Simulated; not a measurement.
According to r²SCAN+D4 in a plane-wave PAW code, Li in the fcc (Cu type) structure (Fm-3m) relaxes to a = 4.371 Å. Li has 12 nearest neighbours from 3.09 Å (cuboctahedral).

Electronic character: metallic (no gap).

The first step of the workflow began from a Materials Project structure, measured or hypothetical; the Crystallography Open Database files this formula in space group No. 225, but the cells were not matched. It is not the phase usual at ambient conditions (space group No. 229). Symmetry was held in the r²SCAN+D4 relaxation; its stability against distortions is not shown here. The pairwise dispersion correction was not fitted to metals.

Potentials: the later of the program's two PAW sets.
